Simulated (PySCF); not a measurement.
# C3H2F2O (SMILES FC1=C(F)OC1): values from several kinds of calculation

| quantity | value | level | conditions |
|---|---|---|---|
| dipole moment | 1.74 D | M06-2X/def2-TZVP, PySCF | [1] |
| dipole moment | 1.53 D | PBE/def2-TZVP, PySCF | [1] |
| highest occupied level | -8.11 eV | M06-2X/def2-TZVP, PySCF | [1] |
| highest occupied level | -5.33 eV | PBE/def2-TZVP, PySCF | [1] |
| mean static polarisability | 36.4 bohr³ | M06-2X/def2-TZVP, PySCF | [1] |
| mean static polarisability | 38.2 bohr³ | PBE/def2-TZVP, PySCF | [1] |
| orbital gap | 10.01 eV | M06-2X/def2-TZVP, PySCF | [1] |
| orbital gap | 5.30 eV | PBE/def2-TZVP, PySCF | [1] |

[1] gas phase, geometry B3LYP-D3(BJ)/def2-SVP.

Read each number with its level of theory.
